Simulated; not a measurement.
The relaxed structure here is a generated cell of Ti: the first start was made by placing the elements on the sites of a structure type, and the end was not matched to a known phase here, so it may be hypothetical. Known forms of Ti include space group No. 194.

The end point of a relaxation of Ti. Space group Pm-3n (No. 223). All values below come from PBE (plane waves to 420 eV, PAW, scalar-relativistic).

Space group Pm-3n (No. 223); a = 5.1861 Å, b = 5.1861 Å, c = 5.1861 Å, α = 90.00°, β = 90.00°, γ = 90.00°

```
atom  site  symmetry       x       y       z
----  ----  --------  ------  ------  ------
Ti      6c     -4m.2  0.0000  0.5000  0.2500
Ti      2a      m-3.  0.0000  0.0000  0.0000
```

| Item | Result |
|---|---|
| Volume per atom | 17.44 Å³ |
| Band gap | no gap (metallic) |
| Density of states at the Fermi level | about 3.0 states/eV/atom (0.05 eV Fermi–Dirac broadening, 9×9×9 k-mesh) |
| Shortest distances | Ti–Ti 2.59 Å |
| k-mesh | 9×9×9 |

No spin polarisation in the result. A magnetic state may lie lower.

The run could not lower the symmetry of its start; a shaken copy of this end point relaxes with PBE to P2₁/c (No. 14), 0.13 eV/atom lower.
